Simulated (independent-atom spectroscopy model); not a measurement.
**X-ray reflectivity of ZnSe / In / InP**

Simulated: specular X-ray reflectivity by Parratt recursion with Névot-Croce roughness and Henke factors; no beam divergence or background; θ is the grazing angle of incidence, not 2θ. Photon energy 8047.8 eV; layers from the top.

```csv
layer,density (g/cm³),thickness (nm),roughness of its top (nm)
ZnSe,4.48,2.54,0.69
In,7.07,18.3,0.23
InP,4.81,substrate,0.98
```

| θ (°) | log₁₀ R |
| --- | --- |
| 0.1 | -0.02 |
| 0.15 | -0.03 |
| 0.2 | -0.04 |
| 0.25 | -0.06 |
| 0.3 | -0.11 |
| 0.35 | -0.28 |
| 0.4 | -0.96 |
| 0.45 | -1.38 |
| 0.5 | -1.54 |
| 0.55 | -2.22 |
| 0.6 | -2.47 |
| 0.65 | -2.41 |
| 0.7 | -2.81 |
| 0.75 | -3.77 |
| 0.8 | -3.62 |
| 0.85 | -3.60 |
| 0.9 | -4.22 |
| 0.95 | -4.97 |
| 1 | -4.55 |
| 1.05 | -5.19 |
| 1.1 | -4.86 |
| 1.15 | -4.24 |
| 1.2 | -4.18 |
| 1.25 | -4.37 |
| 1.3 | -4.39 |
| 1.35 | -4.22 |
| 1.4 | -4.19 |
| 1.45 | -4.29 |
| 1.5 | -4.39 |
| 1.55 | -4.38 |
| 1.6 | -4.38 |
| 1.65 | -4.45 |
| 1.7 | -4.56 |
| 1.75 | -4.63 |
| 1.8 | -4.67 |
| 1.85 | -4.74 |
| 1.9 | -4.84 |
| 1.95 | -4.94 |
| 2 | -5.02 |
| 2.05 | -5.09 |

The reflectivity stays below one half from 0.4° on. Away from its ends the grid shows 5 minima deeper than 0.02 in log₁₀ R, and log₁₀ R is -5.1 at 2.05°.
